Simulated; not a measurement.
# ²⁵Mg quadrupole couplings across 7 crystals

All values are calculated (DFT, PBE, plane waves and PAW, scalar-relativistic, 420 eV cutoff), not measured. Q = 199.4 mb (Pyykkö 2018), I = 5/2. The cells come from the COD and the Materials Project (computed, not necessarily observed phases), with the atoms as given or relaxed (PBE, cell held). Calculated pressures reach 5 GPa in size and forces 0.5 eV/Å in them. Spin–orbit coupling is left out, which moves gradients at and beside heavy atoms (Au, W) by some per cent and at some sites by far more. At most two sites a crystal are listed; metals, magnetic cells and gradients under 0.03 × 10²¹ V/m² (0.12 where the gap is under 1 eV) that symmetry doesn't force to zero are left out, and those under about 0.1 are uncertain even in sign.

```csv
crystal,space group,first shell of Mg,C_Q (MHz),η
K6MgSb2S8,P1,4 S at 2.38–2.55 Å,-9.56,0.17
KMgH3N2,Pnma,4 N at 2.08–2.11 Å,6.17,0.39
MgAu4Se4Cl4O12,P1,5 O at 1.97–2.43 Å; also 1 O at 2.73 Å,9.64,0.71
MgCl2O8,P2_1/c,6 O at 2.07–2.08 Å,?,?
MgH2,P4_2/mnm,6 H at 1.93–1.94 Å,3.04,0.88
MgNb4O10,P1,6 O at 2.01–2.46 Å,?,?
MgTeW3O12,P1,6 O at 2.05–2.16 Å,6.63,0.41
```

**Question.** Estimate the withheld values.

**Answer.** MgCl2O8 (6 O at 2.07–2.08 Å): C_Q = -1.02 MHz, η = 0.38; MgNb4O10 (6 O at 2.01–2.46 Å): C_Q = 6.74 MHz, η = 0.55.

By the number of first neighbours, |C_Q| spans 6.2 to 9.6 MHz with 4, 1.0 to 6.7 MHz with 6.

In MgAu4Se4Cl4O12, MgNb4O10 small gradients can still move by 0.1 × 10²¹ V/m² or more with the k-mesh.

The crystals are a selection from a larger pool of database entries, not a random sample of it.

Cost: 7 timed runs behind this (inputs of 6 to 28 atoms) took 5.5 s to 9.9 min of wall time each (median 3.8 min), on 1 to 2 threads of various Arm Neoverse and Intel Xeon processors. Launch command of the longest: `dft run input.yaml --threads 2 --pin off --max-ram 5120MiB --backend cpu --events-out ev --progress --plain --runs-dir out`. The hosts were shared, and the program was a development build.
